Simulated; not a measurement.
Consider the following.

ScPt3:
```yaml
crystal:
  lattice:
    - [-1.97171, 1.97171, 4.03089]
    - [1.97171, -1.97171, 4.03089]
    - [1.97171, 1.97171, -4.03089]
  atoms:
    - { symbol: Pt, position: [0.50000, 0.50000, 0.00000] }
    - { symbol: Pt, position: [0.75000, 0.25000, 0.50000] }
    - { symbol: Pt, position: [0.25000, 0.75000, 0.50000] }
    - { symbol: Sc, position: [0.00000, 0.00000, 0.00000] }
```

This is the PBEsol-relaxed structure.

Question: All from DFT-PBEsol with PAW potentials, unless another level is named. Estimate the formation energy from the elements (no fitted shifts).

Answer: -0.91 eV/atom.

Question: What about the density of states at the Fermi level?

Answer: 1.3 states/eV per atom (mean over ±0.08 eV).

Space group I4/mmm. The cell is a constructed one: a structure type filled with these elements; neither database checked (COD, Materials Project) lists it. COD files the formula under space group No. 221. Its standing as an ambient phase is unchecked. Symmetry was held in the PBEsol relaxation; its stability against distortions is not shown here. No spin polarisation was allowed. The references are the lowest solids computed at this level, not always the standard phases. Scalar-relativistic: spin–orbit coupling is off unless named, which matters more the heavier the elements.

Potentials: the earlier of the program's two PAW sets. The files were generated under PBE; for other functionals the program regenerates the frozen cores, and for LDA and PBEsol the local potential too.
